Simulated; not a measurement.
A starting guess for ZrMo:

```yaml
crystal:
  lattice:
    - [3.38715, 0.00000, 0.00000]
    - [0.00000, 3.38715, 0.00000]
    - [0.00000, 0.00000, 3.38715]
  atoms:
    - { symbol: Mo, position: [0.00000, 0.00000, 0.00000] }
    - { symbol: Zr, position: [0.50000, 0.50000, 0.50000] }
```

Task: What pressure does DFT-PBEsol with PAW potentials find here?

Result: -10.9 GPa.

Task: Cell and atoms are relaxed under the start's symmetry. What changes?

Result: The volume shrinks by 7.4 % and the energy changes by -52 meV/atom; space group Pm-3m. Structure at the end of this first relaxation, on a coarse k-mesh:
```yaml
crystal:
  lattice:
    - [3.30127, 0.00000, 0.00000]
    - [0.00000, 3.30127, 0.00000]
    - [0.00000, 0.00000, 3.30127]
  atoms:
    - { symbol: Mo, position: [0.00000, 0.00000, 0.00000] }
    - { symbol: Zr, position: [0.50000, 0.50000, 0.50000] }
```

The start of the workflow was typed in or built on a structure type; neither database checked (COD, Materials Project) lists it. Whether it is the stable phase at ambient conditions was not checked. The cell was relaxed with PBEsol under the symmetry of its start; its stability against distortions is not shown here. No spin polarisation was allowed.

Potentials: the later of the program's two PAW sets.
